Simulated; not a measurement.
Fe (bcc, W type)

```xyz
1
Lattice="-1.3935 1.3935 1.3935 1.3935 -1.3935 1.3935 1.3935 1.3935 -1.3935" Properties=species:S:1:pos:R:3 pbc="T T T"
Fe     0.0000     0.0000     0.0000
```

The volume is varied about the relaxed value V₀ at fixed cell shape. Symmetry pins the atoms to their sites.

Calculation: PBEsol (plane waves to 420 eV, PAW, scalar-relativistic). k mesh 23×23×23 (Γ-centred), Fermi-Dirac smearing 0.05 eV. E stands for the smeared free energy. Compression counts positive. Fe was relaxed with its symmetry unable to fall. Relaxed Fe ends ferromagnetic. The relaxation of Fe began in Fmmm and ended in this group. The magnetic order is the one the run started from; other orders were not tried. ΔE is measured from the relaxed starting cell. The last digit holds for this mesh only.

```
V (Å³/atom)  ΔE (meV/atom)
-----------  -------------
9.092             withheld
9.438                162.0
9.785                 84.7
10.131                34.7
10.477                 7.9
10.824                 0.0
11.170                 7.0
11.516                27.1
11.863                58.1
12.209                97.9
12.556               143.4
```

### Question
Fit a third-order Birch-Murnaghan form (E₀, V₀, B₀, B₀′ free) to the given rows and predict ΔE at V = 9.092.

### Answer
Least squares on the 10 given rows: ΔE = E₀ + (9V₀B₀/16)·y²·[2 + (B₀′ − 4)y], y = (V₀/V)^(2/3) − 1, with V₀ = 10.820 Å³/atom, B₀ = 223.5 GPa (160.2 GPa = 1 eV/Å³; the term in eV is multiplied by 1000), B₀′ = 5.05, E₀ = -0.18 meV/atom; root-mean-square residual 0.27 meV/atom. At 9.092 the fit gives 273.3 meV/atom; the calculation gives 271.4 meV/atom, so the extrapolation is off by 1.9 (+0.7 %). For the pressure the fit gives 60.4 GPa against the computed 58.9 GPa.

(Under strain, the slope of the energy per volume gives the stress and its curvature an elastic modulus.)
